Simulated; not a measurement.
Hf2SiB2 in space group P-6m2 (No. 187; Hf on 2h, Si on 1a, B on 1b, B on 1f) at seven volumes, PBEsol (plane waves, PAW), shape and atoms relaxed at each. One row is withheld.

| V (Å³/atom) | P (GPa) |
|---|---|
| 11.769 | 21.66 |
| 12.157 | 13.32 |
| 12.545 | 6.16 |
| 12.933 | 0.00 |
| 13.321 | -5.29 |
| 13.709 | -9.83 |
| 14.097 | ? |

Question: Fit the shown pressures and predict the withheld one.

Answer: Third-order Birch–Murnaghan: P = (3/2)B₀(x^(7/2) − x^(5/2))[1 + (3/4)(B′ − 4)(x − 1)] with x = (V₀/V)^(2/3). Least squares on the six rows gives V₀ = 12.933 Å³/atom, B₀ = 189.9 GPa, B′ = 4.03. At V = 14.097, x = 0.9442 and P = -13.76 GPa. The run itself gave -13.71 GPa.

The start of the workflow was typed in or built on a structure type; neither database checked (COD, Materials Project) lists it. Whether it is the stable phase at ambient conditions was not checked. Symmetry was held in the PBEsol relaxation; its stability against distortions is not shown here. No spin polarisation was allowed. Spin–orbit coupling is left out wherever it is not named.

Potentials: the earlier of the program's two PAW sets. The files were generated under PBE; for other functionals the program regenerates the frozen cores, and for LDA and PBEsol the local potential too.
